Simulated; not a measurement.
Relaxed-ion elastic tensor of MgCdS$_{2}$ in space group P3m1 (No. 156; Cd on 1b, S on 1b, Mg on 1c, S on 1c) in GPa (Voigt order), plane-wave PAW PBEsol; density 3.53 g/cm³, 23.63 Å³ per atom.

```
84.3  50.7  43.5  -0.3   0.0   0.0
50.7  84.3  43.5   0.3   0.0   0.0
43.5  43.5  88.4   0.0   0.0   0.0
-0.3   0.3   0.0  15.5   0.0   0.0
 0.0   0.0   0.0   0.0  15.5  -0.3
 0.0   0.0   0.0   0.0  -0.3  16.8
```

Is the crystal mechanically stable?

Yes: the smallest eigenvalue of C is 15.4 GPa.

Work out the Voigt, Reuss and Hill averages.

K_V = 59.1, K_R = 59.1, K_H = 59.1; G_V = 17.5, G_R = 17.1, G_H = 17.3 GPa.

Give Young's modulus, Poisson's ratio, Pugh's ratio and the universal anisotropy index.

E = 9KG/(3K + G) = 47.3 GPa; ν = 0.37; K/G = 3.41 (ductile by the Pugh limit of 1.75); A_U = 5G_V/G_R + K_V/K_R − 6 = 0.11.

Estimate the sound speeds and the Debye temperature.

v_l = √((K + 4G/3)/ρ) = 4830 m/s, v_t = √(G/ρ) = 2220 m/s, mean 2500 m/s; Θ = (h/k)(3n/4πV)^(1/3) v_m = 259 K.

How much does each axis shrink under pressure?

Linear compressibilities β_i = Σ_j S_ij (j = 1 to 3): x 5.5, y 5.5, z 5.9 per TPa.

The start of the workflow was typed in or built on a structure type; neither database checked (COD, Materials Project) lists it. Whether it is the stable phase at ambient conditions was not checked. Symmetry was held in the PBEsol relaxation; whether a distortion lowers the energy is not shown. The volume moved by 22 % from the start of the relaxation.

Potentials: the earlier of the program's two PAW sets. The files were generated under PBE; for other functionals the program regenerates the frozen cores, and for LDA and PBEsol the local potential too.
